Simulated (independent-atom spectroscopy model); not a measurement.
TaNiAs: ion backscattering

Material: TaNiAs, density 12.285 g/cm³ (from a DFT-relaxed cell). Calculated for a thin film: kinematic factor at the mean atomic weight, Rutherford cross section in the laboratory frame with L'Ecuyer screening, area = atoms × cross section. Energy loss, isotope splitting and nuclear resonances are left out, resolution is ideal, and atoms about as light as the ion give no peak.

Conditions: 2 MeV ⁴He ions, scattering angle 170°.

```
energy (keV)  assignment  relative intensity  kinematic factor  cross section (b/sr)
        1525          Ni                14.8            0.7625                  1.02
        1617          As                20.5            0.8087                  1.42
        1832          Ta               100.0            0.9159                  6.90
```

Question: How do the shares of the listed intensity compare with the atomic fractions?

Answer: Ta: 73.9 % of the intensity, 33.3 % of the atoms; As: 15.2 % of the intensity, 33.3 % of the atoms; Ni: 10.9 % of the intensity, 33.3 % of the atoms. The Rutherford cross section grows roughly as Z².
